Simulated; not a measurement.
**TlF (F-43m) at 4 levels of theory**

One geometry, relaxed with PBE; plane waves with PAW potentials, scalar-relativistic unless the row names spin-orbit coupling. Gaps are the least over mesh and band path; pressure is positive in compression.

```
Tl F
1.0
     0.00000    3.07984    3.07984
     3.07984    0.00000    3.07984
     3.07984    3.07984    0.00000
Tl F
1 1
Direct
  0.75000 0.75000 0.75000
  0.50000 0.50000 0.50000
```

| level | cutoff (eV) | k mesh | gap (eV) | pressure (GPa) |
| --- | --- | --- | --- | --- |
| PBE | 420 | 6×6×6 | 3.19 | 0.0 |

Task: What comes out on the same cell with r2SCAN, PBE with spin-orbit coupling, LDA?

Result:
| level | cutoff (eV) | k mesh | gap (eV) | pressure (GPa) |
| --- | --- | --- | --- | --- |
| r2SCAN | 500 | 6×6×6 | 3.50 | -1.5 |
| PBE with spin-orbit coupling | 420 | 6×6×6 | 3.03 | -0.2 |
| LDA | 420 | 6×6×6 | 3.06 | -3.4 |

Spin-orbit coupling matters for the bands of heavy elements and enters only rows that name it.

It was reached by relaxing an invented guess, and it needn't be the stable form of this composition.

Cost: 5 of the runs behind this (inputs of 2 atoms) took 4 to 26 s of wall time each (median 14 s), on one thread of Intel Xeon Platinum 8559C (Emerald Rapids). The hosts were shared with other jobs. The program was a development build.
